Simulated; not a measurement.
TaAlB (Cmcm), relaxed with r²SCAN (plane waves, PAW): a = 3.3196 Å, b = 14.5648 Å, c = 3.0882 Å, α = β = γ = 90.00°.

```
Property        Result
--------------  ------
ΔH_f (eV/atom)   -0.55
```

### Question
The same phase is relaxed and computed with PBEsol in the same code. What are the cell and these values now?

### Answer
a = 3.3052 Å, b = 14.5512 Å, c = 3.0846 Å, α = 90.00°, β = 90.00°, γ = 90.00°.

- ΔH_f (eV/atom): -0.54

Typed or built starts, not in the databases checked: TaAlB, Cmcm (Al on 4c, B on 4c, Ta on 4c). All cells were relaxed under the symmetry of their starts (and spin orders); stability against distortions was not tested throughout. Named crystals with no word on spin ran without spin polarisation. Scalar-relativistic: spin–orbit coupling is off unless named, which matters more the heavier the elements.

Potentials: the earlier of the program's two PAW sets. The files were generated under PBE; for other functionals the program regenerates the frozen cores, and for LDA and PBEsol the local potential too.

The program is a plane-wave DFT code.

Formation energies count from the lowest solids of the elements computed at the same level, not from gases.
